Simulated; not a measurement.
GaS (beta-GaS type, space group P6_3/mmc)

```
CELL_PARAMETERS angstrom
      3.57951     0.00000     0.00000
     -1.78975     3.09994     0.00000
      0.00000     0.00000    15.56444
ATOMIC_POSITIONS crystal
  Ga 0.33333 0.66667 0.17170
  Ga 0.66667 0.33333 0.67170
  Ga 0.66667 0.33333 0.82830
  Ga 0.33333 0.66667 0.32830
  S  0.33333 0.66667 0.60287
  S  0.66667 0.33333 0.10287
  S  0.66667 0.33333 0.39713
  S  0.33333 0.66667 0.89713
```

This relaxed cell (volume V₀) is scaled evenly in all directions, its shape held. The atoms relax within the cell's symmetry.

All values below come from r2SCAN+rVV10 (plane waves to 500 eV, PAW, scalar-relativistic). k mesh 11×11×3 (Γ-centred), Fermi-Dirac smearing 0.05 eV. Energies are smeared free energies. With the shape held, the modulus is that of even scaling; a crystal free to change shape is softer. GaS was relaxed with its symmetry unable to fall. ΔE is measured from the relaxed starting cell.

| V (Å³/atom) | ΔE (meV/atom) |
|---|---|
| 20.293 | 11.9 |
| 20.552 | 7.4 |
| 20.811 | 4.1 |
| 21.070 | 1.8 |
| 21.329 | 0.4 |
| 21.588 | 0.0 |
| 21.847 | 0.4 |
| 22.107 | 1.6 |
| 22.366 | 3.5 |
| 22.625 | 6.1 |
| 22.884 | 9.4 |

Q: What is the fitted pressure derivative B₀′?

A: 4.9.

Q: What bulk modulus at fixed cell shape B₀ follows from a third-order Birch-Murnaghan fit?

A: 43.3 GPa.

(Under strain, the slope of the energy per volume gives the stress and its curvature an elastic modulus.)
